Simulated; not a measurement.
Mo3Ge (A15, Cr3Si type)

```
Mo3Ge
1.0
    4.87792     0.00000     0.00000
    0.00000     4.87792     0.00000
    0.00000     0.00000     4.87792
Ge Mo
2 6
Direct
  0.00000   0.00000   0.00000
  0.50000   0.50000   0.50000
  0.25000   0.00000   0.50000
  0.75000   0.00000   0.50000
  0.50000   0.75000   0.00000
  0.50000   0.25000   0.00000
  0.00000   0.50000   0.75000
  0.00000   0.50000   0.25000
```

The slice is a {100} plane (indices of the conventional cell) through the point (0.500, 0.750, 0.000) (fractional), spanned by u = [100] and v = [010] in vectors of this cell: u (4.88 Å) and v (4.88 Å, at 90° to u). It covers one period; positions are fractions (u, v).

All values below come from LDA (plane waves to 420 eV, PAW, scalar-relativistic). k mesh 10×10×10. Inside the PAW spheres the values are not all-electron values, and peaks at nuclei hang on which shells count as valence. Mo3Ge is run without spin polarisation. Mo3Ge was relaxed with its symmetry unable to fall. This structure of Mo3Ge comes from the Materials Project and wasn't matched to a measured cell, so whether it has been observed is unchecked.

Question: What is the valence density on the shortest Mo–Mo line in this plane (2.44 Å), at its midpoint?

Answer: 0.65 e/Å³.

Question: What is the ELF at the midpoint of the shortest Mo–Mo line in this plane (2.44 Å)?

Answer: 0.32.

Question: Sketch the valence electron density on this plane as a map.

Answer: 
```
|++++=:.               .:=+++|
|+++=-:.               .:-=++|
|++=-:.                 .:-=+|
|==-:..                 ..:-=|
|-::..       .....       ..::|
|:...        .....        ...|
|...         .....         ..|
|:...        .....        ...|
|-::..       .....       ..::|
|==-:..                 ..:-=|
|++=-:.                 .:-=+|
|+++=-:.               .:-=++|
|++++=:.               .:=+++|
|++++=:.               .:=+++|
|++++=:.               .:=+++|
|+++=-:      .....      :-=++|
|++=-:.    ..:::::..    .:-=+|
|==-:.     .:-===-:.     .:-=|
|-::..    .:-+*#*+-:.    ..::|
|:...     .:=*%@%*=:.     ...|
|...      .:=#@@@#=:.      ..|
|:...     .:=*%@%*=:.     ...|
|-::..    .:-+*#*+-:.    ..::|
|==-:.     .:-===-:.     .:-=|
|++=-:.    ..:::::..    .:-=+|
|+++=-:      .....      :-=++|
|++++=:.               .:=+++|
|++++=:.               .:=+++|
```
Scale: ten equal steps from -0.58 (start of ' ') to 1.76 (end of '@'), in the order ' .:-=+*#%@'. Values: log₁₀ of the valence density in e/Å³. The map has 28 points along u (one character each, u = 0 at the left) and 28 along v (v = 0 in the bottom row). The scale is logarithmic, as a density can span decades between atoms and voids.
